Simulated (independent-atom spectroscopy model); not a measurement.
Calculated thin-foil intensities (RBEB ionisation, xraylib yields and rates) for an ideal detector. Only a fixed set of main lines is modelled (Kα, Kβ; from Sc Lℓ, Lη, Lα, Lβ1-4,6,15, Lγ1-3; from Gd Mα and Mβ, which are rough), and Siegbahn partners within 80 eV are merged at their weighted mean. Lines under 0.5 % are left out. Conditions: 120 keV beam, spectrum up to 20 keV.

Question: Every element of the compound shows at least one peak. Which elements are present, and in what ratio?

```csv
energy (keV),relative intensity
0.678,8.0
0.693,2.1
0.776,90.7
0.791,25.9
0.866,5.0
0.957,1.2
1.098,22.3
1.125,10.2
1.193,1.3
1.239,9.4
1.272,3.7
5.546,0.57
6.269,13.7
6.925,100.0
6.940,1.2
6.977,6.0
7.097,1.6
7.367,2.3
7.649,13.5
8.105,1.0
8.413,0.68
9.243,18.5
10.263,2.6
```

In this model the signal per atom, relative to the largest, is 0.960 for the peak at 6.925, 1.00 for the peak at 1.098, 0.917 for the peak at 6.269.

Answer: Tb₂Ga₃Co₁₄. Assignments: 0.678 Co Lℓ, 0.693 Co Lη, 0.776 Co Lα1,2, 0.791 Co Lβ1, 0.866 Co Lβ3,4, 0.957 Ga Lℓ, 1.098 Ga Lα1,2, 1.125 Ga Lβ1, 1.193 Ga Lβ3,4, 1.239 Tb Mα1,2, 1.272 Tb Mβ, 5.546 Tb Lℓ, 6.269 Tb Lα1,2, 6.925 Co Kα1,2, 6.940 Tb Lβ4, 6.977 Tb Lβ1, 7.097 Tb Lβ3, 7.367 Tb Lβ2,15, 7.649 Co Kβ1,3, 8.105 Tb Lγ1, 8.413 Tb Lγ2,3, 9.243 Ga Kα1,2, 10.263 Ga Kβ1,3. Intensity over signal per atom gives Co 100.0/0.960 ≈ 100, Ga 22.3/1.00 ≈ 22, Tb 13.7/0.917 ≈ 15, in the ratio 14 : 3 : 2.
